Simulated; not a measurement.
**SrMg: course of a relaxation**

All numbers below come from DFT r2SCAN, scalar-relativistic, plane waves, PAW. (500 eV cutoff, 12×12×12 k-mesh, Gaussian smearing of 0.10 eV, no spin polarisation)

What was changed: biaxial strain in the a-b plane, c and atoms relaxed: -1.0 %.

Command:

```bash
dft run input.yaml --threads 1 --pin off --max-ram 2560MiB --backend cpu --events-out ev --progress --plain --runs-dir out
```

Input:

```yaml
crystal:
  lattice:
    - [4.1581215755, 0.0, 0.0]
    - [0.0, 4.1581215755, 0.0]
    - [0.0, 0.0, 4.2253235403]
  atoms:
    - { symbol: Sr, position: [0.5, 0.5, 0.5] }
    - { symbol: Mg, position: [0.0, 0.0, 0.0] }
basis:
  ecutwfc: 500
kpoints:
  mp_grid: { grid: [12, 12, 12] }
hamiltonian:
  xc: r2scan
scf:
  occupations: { method: gaussian, width: 0.1 }
output:
  forces: true
  stress: true
  eigenvalues: true
relax:
  adjacent_minimum: "off"
  f_tol: 0.008
  max_steps: 40
  cell: { stress_tol: 0.015, fix: [a, b, gamma] }
```

F is the free energy. Steps run on the plane waves of an earlier cell, but the last one, and at times one on the way, on a freshly chosen basis, so a repeated geometry can differ a little in energy. The held parts of the cell keep their stress, so P needn't end at zero.

Steps:

```tsv
step	F − F(1) (eV)	largest force component (eV/Å)	V (Å³/atom)	P (GPa)
1	0.0000	0.000	36.528	0.26
2	-0.0002	0.000	36.617	0.21
3	-0.0003	0.000	36.823	0.09
4	-0.0004	0.000	36.823	0.09
```

Relaxed structure:

```xyz
2
Lattice="4.1581 0.0000 0.0000 0.0000 4.1581 0.0000 0.0000 0.0000 4.2595" Properties=species:S:1:pos:R:3 pbc="T T T"
Sr    2.0791    2.0791    2.1297
Mg    0.0000    0.0000    0.0000
```

It takes space group P4/mmm (No. 123, tetragonal). Conventional cell: a = 4.158 Å, b = 4.158 Å, c = 4.259 Å, α = 90.00°, β = 90.00°, γ = 90.00°. Around Sr (site symmetry 4/mmm) lie 8 Mg at 3.63 Å and 6 Sr at 4.16 to 4.26 Å. Mg (site symmetry 4/mmm) is surrounded by 8 Sr at 3.63 Å and 6 Mg at 4.16 to 4.26 Å.

The run converged. Time: 92 s on 1 thread of Arm Neoverse V2, on a shared host, peak memory 0.65 GiB.